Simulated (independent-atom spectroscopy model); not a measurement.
Tb₂Ga₈Fe: ion backscattering

Material: Tb₂Ga₈Fe, density 7.622 g/cm³ (from a DFT-relaxed cell). Simulated ion backscattering from a thin film (Rutherford cross sections with L'Ecuyer screening, mean atomic weights, no energy loss or resonances); ideal resolution, and atoms about as light as the ion give no peak.

Conditions: 2 MeV ⁴He ions, scattering angle 170°.

| energy (keV) | assignment | relative intensity | kinematic factor | cross section (b/sr) |
| --- | --- | --- | --- | --- |
| 1504 | Fe | 8.0 | 0.7520 | 0.877 |
| 1592 | Ga | 91.2 | 0.7960 | 1.25 |
| 1810 | Tb | 100.0 | 0.9048 | 5.48 |

Question: How do the shares of the listed intensity compare with the atomic fractions?

Answer: Tb: 50.2 % of the intensity, 18.2 % of the atoms; Ga: 45.8 % of the intensity, 72.7 % of the atoms; Fe: 4.0 % of the intensity, 9.1 % of the atoms. The Rutherford cross section grows roughly as Z².
